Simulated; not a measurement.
MgS (rock salt)

```yaml
crystal:
  lattice:
    - [0.00000, 2.61486, 2.61486]
    - [2.61486, 0.00000, 2.61486]
    - [2.61486, 2.61486, 0.00000]
  atoms:
    - { symbol: Mg, position: [0.50000, 0.50000, 0.50000] }
    - { symbol: S, position: [0.00000, 0.00000, 0.00000] }
```

Equation-of-state scan: isotropic scaling of the cell above, V₀ being its volume. Symmetry pins the atoms to their sites.

All values below come from PBE (plane waves to 420 eV, PAW, scalar-relativistic). k mesh 11×11×11 (Γ-centred), Fermi-Dirac smearing 0.05 eV. Compression counts positive. MgS was relaxed with its symmetry unable to fall. The relaxation of MgS began in P3_121 and ended in this group.

At one point of the scan the stress tensor (GPa) is:

```
   6.76     0.00     0.00
   0.00     6.76     0.00
   0.00     0.00     6.76
```

Task: Which point is it?
(A) V/V₀ = 0.950
(B) V/V₀ = 0.925
(C) V/V₀ = 0.975
(D) V/V₀ = 0.900

Result: B, V/V₀ = 0.925

(Under strain, the slope of the energy per volume gives the stress and its curvature an elastic modulus.)
